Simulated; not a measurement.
Problem. Each is relaxed and computed with PBE in a plane-wave PAW code. Which is the only metal?
A. Ca6Sb2PN, Fm-3m (Ca on 24e, Sb on 8c, P on 4a, N on 4b)
B. InP, CsCl type
C. TlBr, CsCl type
D. AlP, P6_222 (Al on 3d, P on 3c)

Solution. B, InP, CsCl type. InP: metal; TlBr: gap 1.99 eV (direct); AlP: gap 0.95 eV (indirect); Ca6Sb2PN: gap 0.63 eV (direct). Constructed cells (a structure type filled with these elements, in neither database checked): InP, CsCl type; AlP, P6_222 (Al on 3d, P on 3c). Typed or built starts, not in the databases checked: Ca6Sb2PN, Fm-3m (Ca on 24e, Sb on 8c, P on 4a, N on 4b). Not the usual ambient phase: InP, CsCl type; AlP, P6_222 (Al on 3d, P on 3c). All cells were relaxed under the symmetry of their starts (and spin orders); stability against distortions was not tested throughout. Spin–orbit coupling is left out wherever it is not named.

Potentials: the later of the program's two PAW sets.
